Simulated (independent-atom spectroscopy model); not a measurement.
Simulated ion backscattering from a thin film (Rutherford cross sections with L'Ecuyer screening, mean atomic weights, no energy loss or resonances); ideal resolution, and atoms about as light as the ion give no peak. Conditions: 2 MeV ⁴He ions, scattering angle 160°.

Question: Every element of the compound shows at least one peak. Which elements are present, and in what ratio?

```
energy (keV)  relative intensity
         742                27.3
        1229                29.8
        1566               100.0
```

In this model the signal per atom, relative to the largest, is 0.0681 for the peak at 742, 0.298 for the peak at 1229, 1.00 for the peak at 1566.

Answer: CuSO₄. Assignments: 742 O, 1229 S, 1566 Cu. Intensity over signal per atom gives O 27.3/0.0681 ≈ 400, S 29.8/0.298 ≈ 100, Cu 100.0/1.00 ≈ 100, in the ratio 4 : 1 : 1.
